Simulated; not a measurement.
A starting guess for SiGe:

```yaml
crystal:
  lattice:
    - [4.01564, 0.00000, 0.00000]
    - [-2.00782, 3.47764, 0.00000]
    - [0.00000, 0.00000, 13.14616]
  atoms:
    - { symbol: Ge, position: [0.00000, 0.00000, 0.00000] }
    - { symbol: Ge, position: [0.00000, 0.00000, 0.50000] }
    - { symbol: Ge, position: [0.66667, 0.33333, 0.75018] }
    - { symbol: Ge, position: [0.33333, 0.66667, 0.25018] }
    - { symbol: Si, position: [0.00000, 0.00000, 0.81216] }
    - { symbol: Si, position: [0.00000, 0.00000, 0.31216] }
    - { symbol: Si, position: [0.66667, 0.33333, 0.56329] }
    - { symbol: Si, position: [0.33333, 0.66667, 0.06329] }
```

Task: What pressure and largest force component does PBEsol in a plane-wave PAW code find here?

Result: -5.3 GPa and 0.20 eV/Å.

Task: Cell and atoms are relaxed under the start's symmetry. What changes?

Result: The volume shrinks by 7.5 % and the energy changes by -32 meV/atom; space group P6_3mc. Structure at the end of this first relaxation, on a coarse k-mesh:
```yaml
crystal:
  lattice:
    - [3.90906, 0.00000, 0.00000]
    - [-1.95453, 3.38534, 0.00000]
    - [0.00000, 0.00000, 12.82830]
  atoms:
    - { symbol: Ge, position: [0.00000, 0.00000, 0.99965] }
    - { symbol: Ge, position: [0.00000, 0.00000, 0.49965] }
    - { symbol: Ge, position: [0.66667, 0.33333, 0.75056] }
    - { symbol: Ge, position: [0.33333, 0.66667, 0.25056] }
    - { symbol: Si, position: [0.00000, 0.00000, 0.81313] }
    - { symbol: Si, position: [0.00000, 0.00000, 0.31313] }
    - { symbol: Si, position: [0.66667, 0.33333, 0.56230] }
    - { symbol: Si, position: [0.33333, 0.66667, 0.06230] }
```

The cell is a constructed one: a structure type filled with these elements; the Crystallography Open Database copy checked does not list it. Its standing as an ambient phase is unchecked. The PBEsol (later HSE06) relaxation kept the symmetry of its start; whether a distortion lowers the energy is not shown.

Potentials: the later of the program's two PAW sets.
